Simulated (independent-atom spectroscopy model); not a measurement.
Model calculation of the refractive index n = 1 − δ + i β from Henke atomic scattering factors, independent atoms; the tables cover 30 eV to 30 keV.

The intended calculation: K₃GdP₂O₈, density 3.939 g/cm³, photon energy 9251.7 eV.

Q: The run returned δ = 8.780e-07 and β = 6.388e-08. What was wrong with the input?

A: The density was typed ten times too small, and δ and β scale with it. The sound input gives δ = 8.780e-06 and β = 6.388e-07. The typed input was:

```yaml
formula: K3GdP2O8
density: 0.3939   # g/cm3
photon_energy: 9251.7   # eV
```
